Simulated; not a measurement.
With plane-wave PAW PBE+D3(BJ), MoS$_{2}$ in the hexagonal phase (P6_3/mmc; Mo on 2b, S on 4f) relaxes to a = 3.156 Å, c = 12.128 Å. Mo has 6 nearest neighbours from 2.40 Å (trigonal prismatic); S has 3 nearest neighbours from 2.40 Å (trigonal pyramidal). Its formation energy from the elements is -0.93 eV/atom, with no fitted shifts.

The Kohn–Sham gap is 0.82 eV (indirect). The valence maximum lies at Γ and the conduction minimum on the K–Γ line, 44 % of the way from K (6 equivalent valleys). Gap from PBE+D3(BJ) with spin–orbit coupling: 0.81 eV. The electron mass is 0.48, 0.64, 0.83 mₑ (principal values). The hole mass is 0.67, 0.67, 0.90 mₑ (principal values).

The bulk modulus is 39.6 GPa.

The first step of the workflow began from a Materials Project structure, measured or hypothetical. Its sites differ from those of the usual phase in this space group: another stacking or structure type. The PBE+D3(BJ) relaxation kept the symmetry of its start; its stability against distortions is not shown here. No spin polarisation was allowed. The references are the lowest solids computed at this level, not always the standard phases. Spin–orbit coupling is left out wherever it is not named.

Potentials: the earlier of the program's two PAW sets.
